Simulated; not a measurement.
Phonons of fluorite-structured RaF₂

Computed with an electronic-structure code (plane waves, PAW, 600 eV cutoff): r²SCAN, scalar-relativistic, no spin polarisation, Gaussian smearing of 0.05 eV; PAW files: the program's generated set soft_2.

```
Ra F
1.0
     0.00000    3.19527    3.19527
     3.19527    0.00000    3.19527
     3.19527    3.19527    0.00000
Ra F
1 2
Direct
  0.00000 0.00000 0.00000
  0.25000 0.25000 0.25000
  0.75000 0.75000 0.75000
```

The start was a prototype's sites filled with these elements; the Crystallography Open Database holds the compound in this structure.

Force constants come from finite displacements in a 2×2×2 supercell (the unit cell's 6×6×6 k-mesh, folded to it); the long-range dipole term is included. Masses typed (u): Ra 226.0. Points in reciprocal vectors of this cell: Γ = (0.000, 0.000, 0.000), X = (0.500, 0.000, 0.500), U = (0.625, 0.250, 0.625), K = (0.375, 0.375, 0.750), L = (0.500, 0.500, 0.500), W = (0.500, 0.250, 0.750).

Question: Is the structure dynamically stable along this path, and where does the spectrum end?

Answer: Yes: no branch is imaginary beyond numerical noise. The highest frequency is 313 cm⁻¹, at Γ. Points that don't fit the supercell are interpolated.

Frequencies at the named points (cm⁻¹, imaginary ones negative):
```tsv
point	ω (cm⁻¹)
Γ	0 0 0 170 170 228 228 228 313
X	71 71 118 148 174 174 208 208 302
U	67 90 106 151 175 186 210 226 279
K	67 90 106 151 175 186 210 226 279
L	50 50 113 183 183 203 209 209 275
W	76 96 96 149 173 195 195 249 263
```

Question: What does the harmonic approximation give for the vibrational free energy, entropy and heat capacity?

Answer: Zero-point energy 30.6 meV/atom.
```
T (K)  F_vib (meV/atom)  S (J/K per mole of atoms)  C_V (J/K per mole of atoms)
  100              25.6                       12.3                         15.8
  200               5.6                       25.6                         21.9
  300             -26.0                       34.8                         23.5
  400             -65.8                       41.7                         24.1
  500            -111.9                       47.1                         24.4
  600            -163.0                       51.5                         24.6
  700            -218.5                       55.3                         24.7
  800            -277.6                       58.6                         24.7
  900            -339.9                       61.6                         24.8
 1000            -405.1                       64.2                         24.8
```

The highest mode, 313 cm⁻¹, is worth 450 K. At 300 K the heat capacity has reached 94 % of the classical limit 3R = 24.9 J/K per mole of atoms: a mode at k_BT already holds 92 % of its classical share, and one at 1.5 k_BT 83 %.

These numbers lack spin–orbit coupling.

The r2SCAN phonon run behind this took 3.8 min of wall time on 4 threads (processor not recorded). The program was a development build.
